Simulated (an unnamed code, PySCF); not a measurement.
Question: Find candidates with orbital gap 8.1 to 11 eV (M06-2X/def2-TZVPD, PySCF); atomisation energy 490 to 700 kcal/mol (CCSD(T)/CBS(cc-pVQZ,cc-pV5Z) + [CCSDT(Q) - CCSD(T)]/cc-pVDZ + core + X2C, the unnamed code); highest occupied level -7 to -5.1 eV (PBE/def2-TZVPD, PySCF).

Answer: Several could match; the one computed here: 

| substance | orbital gap | atomisation energy | highest occupied level | conditions |
|---|---|---|---|---|
| CH3NO (SMILES NC=O) | 9.65 eV | 568.5 kcal/mol | -6.04 eV | gas phase, geometry B3LYP-D3(BJ)/def2-TZVP; electronic, to ground-state atoms. No spin-orbit coupling |

Stability and synthesis are not judged here.
